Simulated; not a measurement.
Here is the system:

TiO2:
```
TiO2
1.0
   -1.88448     1.88448     4.78029
    1.88448    -1.88448     4.78029
    1.88448     1.88448    -4.78029
Ti O
2 4
Direct
  0.00000   0.00000   0.00000
  0.75000   0.25000   0.50000
  0.95739   0.45739   0.50000
  0.20739   0.20739   0.00000
  0.79261   0.79261   0.00000
  0.54261   0.04261   0.50000
```

This is the PBEsol-relaxed structure. Tensor components refer to the Cartesian frame of this cell.

### Question
All from the unnamed program at the PBEsol level (PAW), unless another level is named. Give the Hill bulk and shear moduli.

### Answer
192 and 57.6 GPa.

### Question
Give the elastic constants (relaxed ions, GPa).

### Answer
C11 = 356, C12 = 157, C13 = 151, C33 = 195, C44 = 46.5, C66 = 60.4.

Space group I4_1/amd (anatase). Symmetry was held in the PBEsol relaxation. The run is not spin-polarised.

Potentials: the earlier of the program's two PAW sets. The files were generated under PBE; for other functionals the program regenerates the frozen cores, and for LDA and PBEsol the local potential too.
